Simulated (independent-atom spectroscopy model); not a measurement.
Calculated by the mixture rule from the Elam, Ravel and Sieber tables (narrow beam).

**Question.** What fraction of a narrow beam of 122.1 keV photons passes 0.50 mm of Th₂Co₇ (density 10.981 g/cm³)?

**Answer.** The formula mass is 876.5 g/mol (xraylib weights).

```tsv
element	atoms	mass fraction	μ/ρ (cm²/g)	product
Th	2	0.5294	4.094	2.167
Co	7	0.4706	0.2741	0.1290
```

The sum is μ/ρ = 2.296 cm²/g, so μ = 25.21 cm⁻¹ and the transmission is exp(−μt) = 0.283.
